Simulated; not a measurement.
Is this Ta₂CN₄ stable against decomposition?

Theory: DFT PBE, scalar-relativistic, plane waves, PAW. All cells share a 420 eV cutoff and Γ-centred k meshes spaced about 0.3 Å⁻¹ or finer (0.25 for metals, 2π included). No spin polarisation.

The zero of energy is the elements' standard structures at the same level (N₂ as a molecule); no fitted shifts are applied.

All energies are static (0 K, no zero-point motion). Spin–orbit coupling, which can matter for Ta, is left out. The reference form of C is held partly by dispersion forces, which this level lacks.

The competitors are the elements and 15 reference phases of this chemical system (from databases or known types, among them C2N3, C3N4, CN, Ta2C, Ta2CN, Ta2N, Ta3C2, Ta3N), relaxed at the same level; other known phases may be missing.

The candidate was reached from: a cell proposed by chemical analogy.

Space group Immm (No. 71). a = 3.199 Å, b = 4.195 Å, c = 13.865 Å, α = 90.00°, β = 90.00°, γ = 90.00°
```json
{"atom": "Ta", "site": "4j", "symmetry": "mm2", "x": "0.5000", "y": "0.0000", "z": "0.7996"}
{"atom": "C", "site": "2a", "symmetry": "mmm", "x": "0.0000", "y": "0.0000", "z": "0.0000"}
{"atom": "N", "site": "4i", "symmetry": "mm2", "x": "0.0000", "y": "0.0000", "z": "0.6994"}
{"atom": "N", "site": "4i", "symmetry": "mm2", "x": "0.0000", "y": "0.0000", "z": "0.9116"}
```

Q: Where does it stand against these competitors?

A: Not stable. Its formation energy is -0.576 eV/atom. The lowest competing mixture at this composition is this:

```
 phase    space group   source  share of atoms  ΔE_f (eV/atom)
     C              -  element          0.1429         -0.0002
N₂ gas              -  element          0.0952           0.000
 Ta3N5  Cmcm (No. 63)      COD          0.7619          -1.039
```

The lowest database cell of C (-0.0002) lies slightly below the reference, hence the non-zero entry.

The mixture lies at -0.792 eV/atom, and the candidate lies 0.22 eV/atom above it. The candidate matches no cell in the subsets of the Crystallography Open Database and the Materials Project at hand. Such a cell could exist only far from equilibrium.
